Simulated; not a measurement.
Cells of As relaxed with r2SCAN+rVV10 (plane waves to 500 eV, PAW, scalar-relativistic), each with a space-group label. One label is wrong.

**A**, labelled P6₃/mmc (No. 194)
```
CELL_PARAMETERS angstrom
      4.41583     0.00000     0.00000
     -2.20792     3.82422     0.00000
      0.00000     0.00000     5.42445
ATOMIC_POSITIONS crystal
  As 0.00000 0.00000 0.25000
  As 0.00000 0.00000 0.75000
  As 0.33333 0.66667 0.25000
  As 0.66667 0.33333 0.75000
```

**B**, labelled R-3m (No. 166)
```
CELL_PARAMETERS angstrom
      1.78035     1.02789     5.40302
     -1.78035     1.02789     5.40302
      0.00000    -2.05577     5.40302
ATOMIC_POSITIONS crystal
  As 0.62424 0.62424 0.62424
  As 0.37576 0.37576 0.37576
```

**C**, labelled Cmce (No. 64)
```yaml
crystal:
  lattice:
    - [1.82787, -5.56365, 0.00000]
    - [1.82787, 5.56365, 0.00000]
    - [0.00000, 0.00000, 4.62761]
  atoms:
    - { symbol: As, position: [0.39272, 0.60728, 0.56981] }
    - { symbol: As, position: [0.60728, 0.39272, 0.43019] }
    - { symbol: As, position: [0.89272, 0.10728, 0.93019] }
    - { symbol: As, position: [0.10728, 0.89272, 0.06981] }
```

**D**, labelled P6₃mc (No. 186)
```
CELL_PARAMETERS angstrom
      3.57814     0.00000     0.00000
     -1.78907     3.09876     0.00000
      0.00000     0.00000    10.01421
ATOMIC_POSITIONS crystal
  As 0.33333 0.66667 0.16377
  As 0.00000 0.00000 0.30038
  As 0.00000 0.00000 0.69962
  As 0.66667 0.33333 0.83623
```

**Question.** Which label is wrong, and what should it be (tolerance 0.01 Å)?

**Answer.** D: its symmetry is P-3m1 (No. 164), hP4; a = 3.578 Å, b = 3.578 Å, c = 10.014 Å, α = 90.00°, β = 90.00°, γ = 120.00°.

Each run could gain symmetry but not lose that of its start, so entries can be saddle points. From databases, or of a type measured for this composition: Cmce, oS8; the others are generated cells (placed on structure types, drawn at random, substituted or restacked) that were not matched to a known phase here. B shares the space group of grey arsenic but stacks its layers differently, so it is not that phase.

No spin polarisation in the result.
